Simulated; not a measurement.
In DFT-PBE with PAW potentials, WO3 in the ReO3 type structure (Pm-3m) relaxes to a = 3.826 Å. W has 6 nearest neighbours from 1.91 Å (octahedral); O has 2 nearest neighbours from 1.91 Å (linear). Its formation energy from the elements is -2.12 eV/atom, with no fitted shifts.

It is gapped at this level: 0.63 eV (indirect). The valence maximum lies on the R–M line, 3 % of the way from R and the conduction minimum at Γ. HSE06 on the same cell gives 1.65 eV. Gap from PBE with spin–orbit coupling: 0.43 eV.

The bulk modulus is 233 GPa. The relaxed-ion elastic constants in GPa are C11 = 611, C12 = 44.0, C44 = 69.2. The elastic constants imply a Debye temperature near 591 K. Perturbation theory gives ε∞ = 9.17. Born charges are W +13.24, O -4.41 e. The phonon dispersion is unstable, down to 318i cm⁻¹. Without the LO–TO term the highest mode at Γ lies at 552 cm⁻¹. Bader charges are W +3.11, O -1.04 e.

The workflow started from a Materials Project entry (that database holds measured and hypothetical structures alike); the Crystallography Open Database copy checked does not list it. COD files the formula under space group No. 2, 14, 62, 129, 130, 191, so this cell is another polymorph or a model. Whether it is the stable phase at ambient conditions was not checked. Symmetry was held in the PBE relaxation. No spin polarisation was allowed. No Hubbard U is applied. The references are the lowest solids computed at this level, not always the standard phases (solids in place of the gases). Spin–orbit coupling is left out wherever it is not named.

Potentials: the later of the program's two PAW sets.
